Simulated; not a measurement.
HfP₄Si₂:
```
CELL_PARAMETERS angstrom
      3.61727     0.00000     0.00000
     -1.80863     3.13264     0.00000
      0.00000     0.00000    45.00000
ATOMIC_POSITIONS crystal
  P  0.33333 0.66667 0.39528
  Si 0.66667 0.33333 0.41665
  P  0.66667 0.33333 0.46608
  Hf 0.00000 0.00000 0.50000
  P  0.33333 0.66667 0.53392
  Si 0.33333 0.66667 0.58335
  P  0.66667 0.33333 0.60472
```
The layer is periodic in x and y and isolated along z.

Relaxed with PBE.

All from PBE (plane waves, PAW), unless another level is named. Give the electronic character.

metallic.

What about the work function?

5.02 eV.

Predict the gap with spin–orbit coupling.

none.

Space group P-3m1 (MA2Z4 (octahedral core, outer Z over the far inner Z)-type). The layer was typed in or built on a layer type; whether it exists free-standing was not checked. The PBE relaxation kept the symmetry of its start; whether a distortion lowers the energy is not shown. No spin polarisation was allowed. Scalar-relativistic: spin–orbit coupling is off unless named, which matters more the heavier the elements.

Potentials: the later of the program's two PAW sets.
